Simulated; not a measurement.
**Data sheet: BaMg2P2 (DFT)**

BaMg₂P₂:
```
CELL_PARAMETERS angstrom
      4.36799     0.00000     0.00000
     -2.18400     3.78279     0.00000
      0.00000     0.00000     7.60614
ATOMIC_POSITIONS crystal
  Ba 0.00000 0.00000 0.00000
  Mg 0.66667 0.33333 0.37754
  Mg 0.33333 0.66667 0.62246
  P  0.66667 0.33333 0.72250
  P  0.33333 0.66667 0.27750
```

Space group P-3m1 (No. 164); conventional cell a = b = 4.368 Å, c = 7.606 Å, α = β = 90.00°, γ = 120.00°.

Method: the unnamed program at the r²SCAN level (PAW). Structure relaxed to zero pressure with the same functional. Other levels are named where they apply.

Cell and energy:

Volume per atom: 25.14 Å³
Density: 3.28 g/cm³
Formation energy from the elements (no fitted shifts): -1.13 eV/atom

Electronic structure:

- Band gap: 1.48 eV (indirect)
- Valence-band maximum: at Γ
- Conduction-band minimum: at M (3 equivalent valleys)
- Smallest direct gap on the standard path: 2.11 eV
- Electron effective mass: 0.18, 0.82, 1.5 mₑ (principal values)
- Electron effective mass with spin–orbit coupling: 0.18, 0.82, 1.5 mₑ (principal values)
- Hole effective mass, band 1 of 2 at the edge: 0.92 along x, 0.94 along z (mₑ)
- Hole effective mass, band 2 of 2 at the edge: 0.18 along x, 0.94 along z (mₑ)
- Hole effective mass with spin–orbit coupling: 0.31, 0.31, 0.93 mₑ (principal values)
- HSE06 gap on the r²SCAN cell: 1.79 eV
- Gap with spin–orbit coupling: 1.46 eV

Mechanics:

Bulk modulus (Birch–Murnaghan fit): 54.7 GPa
Pressure derivative B′: 4.2

Charges:

- Bader charges: Ba +1.35, Mg +1.60, P -2.28 e

The first step of the workflow began from a Materials Project structure, measured or hypothetical; the Crystallography Open Database copy checked does not list it. Whether it is the stable phase at ambient conditions was not checked. The cell was relaxed with r²SCAN under the symmetry of its start; whether a distortion lowers the energy is not shown. The references are the lowest solids computed at this level, not always the standard phases. Scalar-relativistic: spin–orbit coupling is off unless named, which matters more the heavier the elements.

Potentials: the later of the program's two PAW sets.
